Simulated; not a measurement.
# NbAs: field gradients at two levels of theory

Cell: a structure deposited in the COD, its atoms then relaxed with PBE in this cell.

```
Nb As
1.0
    -1.72585    1.72585    5.84000
     1.72585   -1.72585    5.84000
     1.72585    1.72585   -5.84000
Nb As
2 2
Cartesian
  0.0000 0.0000 8.7468
  0.0000 1.7258 -0.0132
  0.0000 0.0000 1.9521
  0.0000 1.7258 4.8721
```

Sites (sets of like atoms) are named by element and the number of their first atom in this list.

First run. Method: Kohn–Sham DFT, PBE, plane waves and PAW, scalar-relativistic, collinear spin, 420 eV cutoff, Γ-centred 13×13×13 k-points, Fermi–Dirac smearing 0.05 eV. Start moments as typed (μB): 2 on each Nb, none on the rest.

```json
{"site": "Nb", "atom": "1", "V_zz (10²¹ V/m²)": "1.84", "η": "0.85"}
{"site": "As", "atom": "3", "V_zz (10²¹ V/m²)": "2.89", "η": "0.33"}
```

Second run. The same atoms and settings, except that the functional is PBEsol.

Task: Given the first result, estimate the second.

Result: 

```json
{"site": "Nb", "atom": "1", "V_zz": "1.91", "η": "0.83", "change of V_zz": "+0.07"}
{"site": "As", "atom": "3", "V_zz": "2.93", "η": "0.36", "change of V_zz": "+0.04"}
```

The largest change of V_zz is on Nb, from 1.84 to 1.91. In per cent, |V_zz| changes by +1 on As (all sites that start above 2).

The run finds no gap above 0.1 eV (a metal, or nearly one), so the gradients can move by 10 % or more with the k-mesh. Without spin–orbit coupling (the program notes it for Nb) the gradients can shift by some per cent, and by up to a factor of two, as the program warns. Semilocal functionals make gaps too small and can close them, so the real compound need not be a metal. The start moments die out, and the run ends without spin.

Cost: of two timed runs behind this (inputs of 4 atoms), the shorter needed 4.4 min of wall time and the longer 12 min, on one thread of Intel Xeon at 2.5 GHz (Skylake/Cascade Lake). Launch command: `dft run input.yaml --threads 1 --pin off --max-ram 3072MiB --backend cpu --events-out ev --progress --plain --runs-dir out`. The hosts were shared with other jobs. The program was a development build.
